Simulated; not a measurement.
YbAs (rock salt, Fm-3m) at seven volumes, plane-wave PAW PBE, scaled uniformly. One row is withheld.

```tsv
V (Å³/atom)	P (GPa)
22.247	6.62
22.980	4.07
23.713	?
24.447	0.00
25.180	-1.61
25.914	-2.98
26.647	-4.15
```

Q: Fit the shown pressures and predict the withheld one.

A: P = (3/2)B₀(x^(7/2) − x^(5/2))[1 + (3/4)(B′ − 4)(x − 1)] with x = (V₀/V)^(2/3). Least squares on the six rows gives V₀ = 24.447 Å³/atom, B₀ = 57.7 GPa, B′ = 4.17. At V = 23.713, x = 1.0205 and P = 1.87 GPa. The run itself gave 1.88 GPa.

The workflow started from an entry of the Crystallography Open Database (COD). Whether it is the stable phase at ambient conditions was not checked. Symmetry was held in the PBE relaxation; whether a distortion lowers the energy is not shown. The workflow began spin-polarised and lost its moments, so all seven rows are non-magnetic, with a nearly full 4f shell (about 13.6 electrons at zero pressure). Real YbAs holds Yb³⁺ (4f¹³) with local moments, so V₀ and B₀ describe this PBE state and not the real compound; a lower magnetic state may have been missed. The 4f shell is in the valence. No Hubbard U is applied. Spin–orbit coupling is left out wherever it is not named.

Potentials: the later of the program's two PAW sets.
